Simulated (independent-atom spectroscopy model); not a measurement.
Simulated: angle-resolved photoelectron peak ratio of a uniform film on a substrate, with effective attenuation lengths from TPP-2M inelastic mean free paths (nominal band gaps) corrected for elastic scattering by the single-scattering albedo, Dirac-Hartree-Slater cross sections, magic-angle geometry in the dipole approximation. Angles are from the surface normal. Film IrO₂ (10.75 g/cm³) on GaN (6.15 g/cm³), photon energy 5414.7 eV, peaks Ir 3d5/2 (film) and Ga 2s (substrate).

Attenuation lengths: 3.29 nm for the film peak in the film, 3.91 nm for the substrate peak in the film and 5.36 nm in the substrate.

Problem. The model is R = R∞·[1 − exp(−d/(L_f cos θ))]/exp(−d/(L_s cos θ)), with L_f and L_s the lengths of the film and substrate peaks in the film, and R∞ = 2.088 the ratio of the two bulk signals. How thick is the film?

```
emission angle (°)  film/substrate ratio
                 0                 0.321
                10                 0.326
                20                 0.342
                30                 0.373
                40                 0.425
                45                 0.463
                50                 0.513
                55                 0.581
```

Solution. d = 0.48 nm. At normal emission 1 − exp(−d/L_f) = 0.136 and exp(−d/L_s) = 0.885, which gives R ≈ 0.321.
